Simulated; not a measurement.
Is this Al₅Cu stable against decomposition?

These are results of DFT PBE, scalar-relativistic, plane waves, PAW, not measurements. Settings: cutoff 420 eV, Γ-centred meshes spaced at most about 0.3 Å⁻¹, and about 0.25 Å⁻¹ or finer for metals (2π included), Gaussian smearing. No spin polarisation.

Energies over the elements count from the elements' standard structures at the same level, with no fitted energy shifts.

These are static total energies at zero pressure.

The competitors are the elements and 6 reference phases of this chemical system (from databases or known types: Al2Cu, Al3Cu, Al3Cu2, Al4Cu9, AlCu, AlCu3), relaxed at the same level; other known phases may be missing.

The candidate was reached from: Al and Cu ordered on bcc sites.

```cif
data_structure
_symmetry_space_group_name_H-M 'P 1'
_symmetry_Int_Tables_number 1
_cell_length_a 4.4717
_cell_length_b 4.4717
_cell_length_c 5.5121
_cell_angle_alpha 90.000
_cell_angle_beta 90.000
_cell_angle_gamma 120.000
_cell_volume 95.45
loop_
_atom_site_label
_atom_site_type_symbol
_atom_site_fract_x
_atom_site_fract_y
_atom_site_fract_z
_atom_site_occupancy
Al1 Al 0.33333 0.66667 0.13416 1
Al2 Al 0.66667 0.33333 0.36075 1
Al3 Al 0.00000 0.00000 0.50000 1
Al4 Al 0.33333 0.66667 0.63925 1
Al5 Al 0.66667 0.33333 0.86584 1
Cu1 Cu 0.00000 0.00000 0.00000 1
```

The lowest competing mixture at this composition:

| phase | space group | source | share of atoms | ΔE_f (eV/atom) |
| --- | --- | --- | --- | --- |
| Al | - | element | 0.5000 | 0.000 |
| Al2Cu | Fm-3m (No. 225) | Materials Project | 0.5000 | -0.185 |

Problem. What are the hull's energy here, the candidate's formation energy and its margin?

Solution. The hull lies at -0.092 eV/atom, the weighted sum of the last column. The candidate has 0.078 eV/atom, which is 170 meV/atom above it (171 meV/atom from unrounded values). The candidate matches no cell in the subsets of the Crystallography Open Database and the Materials Project at hand. It is metastable at best. Whether it is a true minimum wasn't tested by phonons.
